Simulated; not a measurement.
RhPb (CsCl type), relaxed and computed with several functionals (plane waves, PAW).

```tsv
functional	a (Å)	ΔH_f (eV/atom)	B₀ by P(V) fit (GPa)
PBE	3.382	0.14	114
r²SCAN	3.346	0.09	128
PBEsol	?	?	?
```

### Question
Fill in the missing entries.

### Answer

- PBEsol, a (Å): 3.323
- PBEsol, ΔH_f (eV/atom): 0.12
- PBEsol, B₀ by P(V) fit (GPa): 136

Constructed cells (a structure type filled with these elements, in neither database checked): RhPb, CsCl type. All cells were relaxed under the symmetry of their starts (and spin orders); stability against distortions was not tested throughout. Named crystals with no word on spin ran without spin polarisation. Spin–orbit coupling is left out wherever it is not named.

Potentials: the earlier of the program's two PAW sets. The files were generated under PBE; for other functionals the program regenerates the frozen cores, and for LDA and PBEsol the local potential too.

The program is a plane-wave DFT code.

Formation energies count from the lowest solids of the elements computed at the same level, not from gases.
